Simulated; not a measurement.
VSb2Se4:
```
CELL_PARAMETERS angstrom
      3.96300     0.00000     0.00000
     -1.98150     3.43206     0.00000
      0.00000     0.00000    46.00000
ATOMIC_POSITIONS crystal
  Se 0.00000 0.00000 0.60686
  Sb 0.66667 0.33333 0.42669
  Se 0.66667 0.33333 0.53007
  Sb 0.33333 0.66667 0.57331
  Se 0.33333 0.66667 0.46993
  V  0.00000 0.00000 0.50000
  Se 0.00000 0.00000 0.39314
```
The run is spin-polarised; directions of the spins, atom by atom: 0 0 0 0 0 ↑ 0.
Free-standing layer in the xy plane with vacuum along z and no interaction between images.

Relaxed with r²SCAN+D4.

Q: All from plane-wave PAW r²SCAN+D4, unless another level is named. Give the electron effective mass, in the valley at Γ.

A: 0.15 mₑ.

Q: Next, the band gap?

A: 0.29 eV (indirect).

Q: What about the hole effective mass, in the valley off the standard path, at k = (-0.013, 0.161, 0.000)?

A: 13 along x, 0.32 along y (mₑ).

Space group P-3m1 (MnBi2Te4-type). The layer was typed in or built on a layer type; whether it exists free-standing was not checked. The cell was relaxed with r²SCAN+D4 under the symmetry of its start; its stability against distortions is not shown here. Spin order of the final state: ferromagnetic, the only order run, not a proven ground state. The cell computed holds one magnetic atom, so no antiferromagnetic order was within reach. Other orbital occupations within this spin state were not tried. No Hubbard U is applied. Scalar-relativistic: spin–orbit coupling is off unless named, which matters more the heavier the elements.

Potentials: the later of the program's two PAW sets.
